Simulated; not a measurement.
Rough cost of magnetic runs on NiRh (R-3m), 1 thread of Arm Neoverse V1, on a shared host.

```
Ni Rh
1.0
     1.31413    0.75871    4.11171
    -1.31413    0.75871    4.11171
     0.00000   -1.51742    4.11171
Ni Rh
1 1
Direct
  0.00000 0.00000 0.00000
  0.50000 0.50000 0.50000
```

```
                      run  functional, mesh  k points solved  bands  iterations  wall time (s)  peak memory (GiB)
PAW: no spin polarisation  PBEsol, 15×15×15              344     22           7             11               0.43
    LAPW: start Ni1↑ Rh2↓  PBEsol, 15×15×15              344     29          24            350                1.7
    PAW: parallel moments  PBEsol, 15×15×15              344     23          20             53               0.53
   LAPW: parallel moments  PBEsol, 15×15×15              344     29          21            300                1.6
     PAW: start Ni1↑ Rh2↓  PBEsol, 15×15×15              344     23          21             59               0.53
```
